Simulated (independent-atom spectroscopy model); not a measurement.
# X-ray reflectivity of GaP / IrO₂ / Bi₂Se₃ / VO₂ / SrTiO₃

Model calculation of the specular X-ray reflectivity by Parratt recursion with Névot-Croce roughness and Henke factors; no beam divergence or background; θ is the grazing angle of incidence, not 2θ. Photon energy 6930.3 eV; layers from the top.

```tsv
layer	density (g/cm³)	thickness (nm)	roughness of its top (nm)
GaP	3.59	7.16	0.63
IrO₂	10.21	1.68	0.14
Bi₂Se₃	5.92	39.8	0.24
VO₂	4.25	2.33	0.28
SrTiO₃	5.12	substrate	0.11
```

```
θ (°)  log₁₀ R
 0.07    -0.01
 0.09    -0.01
 0.11    -0.01
 0.13    -0.02
 0.15    -0.02
 0.17    -0.02
 0.19    -0.03
 0.21    -0.03
 0.23    -0.04
 0.25    -0.04
 0.27    -0.05
 0.29    -0.06
 0.31    -0.08
 0.33    -0.12
 0.35    -0.18
 0.37    -0.34
 0.39    -0.58
 0.41    -0.77
 0.43    -1.04
 0.45    -1.27
 0.47    -1.40
 0.49    -1.68
 0.51    -2.10
 0.53    -2.33
 0.55    -2.28
 0.57    -2.23
 0.59    -2.25
 0.61    -2.35
 0.63    -2.31
 0.65    -2.07
 0.67    -1.92
 0.69    -1.91
 0.71    -2.01
 0.73    -2.02
 0.75    -1.92
 0.77    -1.84
 0.79    -1.88
 0.81    -1.99
 0.83    -2.06
 0.85    -2.02
```

The reflectivity stays below one half from 0.37° on. Away from its ends the grid shows 4 minima deeper than 0.02 in log₁₀ R, and log₁₀ R is -2.0 at 0.85°.
